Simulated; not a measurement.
LaGa2:
```xyz
3
Lattice="4.3323 0.0000 0.0000 -2.1662 3.7519 0.0000 0.0000 0.0000 4.4595" Properties=species:S:1:pos:R:3 pbc="T T T"
La     0.0000     0.0000     0.0000
Ga     0.0000     2.5013     2.2297
Ga     2.1662     1.2506     2.2297
```

Relaxed with PBE. Special points in fractions of this cell's reciprocal vectors: Γ (0.000, 0.000, 0.000); M (0.500, 0.000, 0.000); K (0.333, 0.333, 0.000); A (0.000, 0.000, 0.500); L (0.500, 0.000, 0.500); H (0.333, 0.333, 0.500).

**Question.** List the band energies nearest the Fermi level at these points for the unnamed program at the PBE with spin–orbit coupling level (PAW).

**Answer.** In eV from the Fermi level; about four levels below and three above (degenerate sets whole), none deeper than 8.9 eV; points with the same levels are listed once.

```csv
k,below,above
Γ,-0.24 -0.24 -0.07 -0.07,0.38 0.38 1.75 1.75
M,-0.83 -0.83 -0.67 -0.67,1.47 1.47 1.83 1.83
K,-0.05 -0.05 -0.02 -0.02,1.53 1.53 1.54 1.54
A,-7.83 -7.83 -3.35 -3.35,0.29 0.29 0.37 0.37
L,-1.36 -1.36 -0.24 -0.24,1.49 1.49 1.94 1.94
H,-0.63 -0.63 -0.51 -0.51,1.84 1.84 1.90 1.90
```

Space group P6/mmm. The first step of the workflow began from a Materials Project structure, measured or hypothetical; the Crystallography Open Database files this formula in space group No. 191, but the cells were not matched. Its standing as an ambient phase is unchecked. The PBE relaxation kept the symmetry of its start; of distortions, only those at the zone centre were tested.

Potentials: the later of the program's two PAW sets.
